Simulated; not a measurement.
**Structure search for CoSi4**

Method: DFT PBE, scalar-relativistic, plane waves, PAW. All cells share a 420 eV cutoff and Γ-centred k meshes spaced at most about 0.3 Å⁻¹ (about 0.25 or finer for metals, 2π included). No spin polarisation.

Energies over the elements count from the elements' standard structures at the same level, with no fitted energy shifts.

Temperature and zero-point effects are left out. The comparison covers the computed candidates alone.

Invented guesses were relaxed alike, and ends that match in structure were merged. ΔE counts from the first row. Coordination counts Si atoms around Co (those within 1.25 times the shortest such distance or 1.15 times the sum of covalent radii). The ends were matched against large subsets of the Crystallography Open Database and the Materials Project, so a missing match doesn't prove that a structure is unreported.

| # | reached from | type and space group | atoms | Å³/atom | coordination | ΔE (meV/atom) | gap on mesh (eV) | in databases | checks |
| --- | --- | --- | --- | --- | --- | --- | --- | --- | --- |
| 1 | random cell | P4/mmm (No. 123) | 5 | 14.1 | Co 8 | 0 | 0.00 | no match | no imaginary mode on a 1×1×4 q mesh |
| 2 | MnGa4 type (Im-3m) | Im-3m (No. 229) | 5 | 14.6 | Co 8 | 301 | 0.00 | no match | - |
| 3 | random cell | P6/mmm (No. 191) | 5 | 14.8 | Co 12 | 490 | 0.00 | no match | - |
| 4 | SnI4 type (P-43m) | P-43m (No. 215) | 5 | 15.7 | Co 4 | 654 | 0.00 | no match | - |
| 5 | SO4 type (F-43m) | F-43m (No. 216) | 5 | 28.7 | Co 4 | 795 | 0.00 | no match | - |

The lowest: Space group P4/mmm (No. 123), tetragonal, a = 5.164 Å, c = 2.644 Å. Around Co lie 8 Si at 2.36 Å and 2 Co at 2.64 Å; around Si lie 2 Co at 2.36 Å, 2 Si at 2.39 Å and 4 Si at 2.64–2.77 Å. Its energy over the elements is −0.19 eV/atom. It lies below the elements, which doesn't yet make it stable against other compounds or structures. An observed structure of this formula, if there is one, may be missing.

```xyz
5
Lattice="5.1641 0.0000 0.0000 0.0000 5.1641 0.0000 0.0000 0.0000 2.6437" Properties=species:S:1:pos:R:3 pbc="T T T"
Co    0.0000    0.0000    0.0000
Si    3.7779    3.7779    1.3218
Si    1.3862    1.3862    1.3218
Si    1.3862    3.7779    1.3218
Si    3.7779    1.3862    1.3218
```

The second: Space group Im-3m (No. 229), cubic, a = 5.265 Å. Co has 8 Si at 2.28 Å; Si has 2 Co at 2.28 Å and 6 Si at 2.63 Å. Counting Si atoms around Co, the first and the second both have Co 8. The first holds Si–Si units of three or more atoms (shortest 2.39 Å); in the second the shortest Si–Si distance is 2.63 Å, near bonding range too. Cells relaxed within their symmetry can be saddle points.

```yaml
crystal:
  lattice:
    - [-2.63237, 2.63237, 2.63237]
    - [2.63237, -2.63237, 2.63237]
    - [2.63237, 2.63237, -2.63237]
  atoms:
    - { symbol: Co, position: [0.00000, 0.00000, 0.00000] }
    - { symbol: Si, position: [0.00000, 0.00000, 0.50000] }
    - { symbol: Si, position: [0.00000, 0.50000, 0.00000] }
    - { symbol: Si, position: [0.50000, 0.00000, 0.00000] }
    - { symbol: Si, position: [0.50000, 0.50000, 0.50000] }
```

Some candidate types were left out of the draw beforehand, so a known form may be missing.
